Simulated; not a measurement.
MgF2:
```yaml
crystal:
  lattice:
    - [4.93536, 0.00000, 0.00000]
    - [0.00000, 4.93536, 0.00000]
    - [0.00000, 0.00000, 4.93536]
  atoms:
    - { symbol: Mg, position: [0.00000, 0.50000, 0.50000] }
    - { symbol: Mg, position: [0.50000, 0.50000, 0.00000] }
    - { symbol: Mg, position: [0.50000, 0.00000, 0.50000] }
    - { symbol: Mg, position: [0.00000, 0.00000, 0.00000] }
    - { symbol: F, position: [0.34101, 0.15899, 0.84101] }
    - { symbol: F, position: [0.65899, 0.84101, 0.15899] }
    - { symbol: F, position: [0.15899, 0.84101, 0.34101] }
    - { symbol: F, position: [0.84101, 0.15899, 0.65899] }
    - { symbol: F, position: [0.84101, 0.34101, 0.15899] }
    - { symbol: F, position: [0.15899, 0.65899, 0.84101] }
    - { symbol: F, position: [0.65899, 0.65899, 0.65899] }
    - { symbol: F, position: [0.34101, 0.34101, 0.34101] }
```

Relaxed with r²SCAN. Special points in fractions of this cell's reciprocal vectors: Γ (0.000, 0.000, 0.000); X (0.000, 0.500, 0.000); M (0.500, 0.500, 0.000); R (0.500, 0.500, 0.500); X1 (0.500, 0.000, 0.000).

**Question.** List the band energies nearest the valence-band maximum at these points for plane-wave PAW r²SCAN.

**Answer.** In eV from the valence-band maximum; about four levels below and three above (degenerate sets whole), none deeper than 8.9 eV; points with the same levels are listed once.

| k | below | above |
|---|---|---|
| Γ | -0.32 0.00 0.00 0.00 | 8.03 13.83 13.83 13.83 |
| X | -0.30 -0.30 -0.07 -0.07 | 10.34 10.34 14.27 14.27 |
| M | -0.28 -0.28 -0.28 -0.28 | 11.96 11.96 11.96 11.96 |
| R | -0.50 -0.50 -0.50 -0.50 | 13.08 13.08 13.08 13.08 |

Space group Pa-3. The first step of the workflow began from a Materials Project structure, measured or hypothetical; the Crystallography Open Database copy checked does not list it. It is not the phase usual at ambient conditions (space group No. 136). The r²SCAN relaxation kept the symmetry of its start; whether a distortion lowers the energy is not shown.

Potentials: the later of the program's two PAW sets.
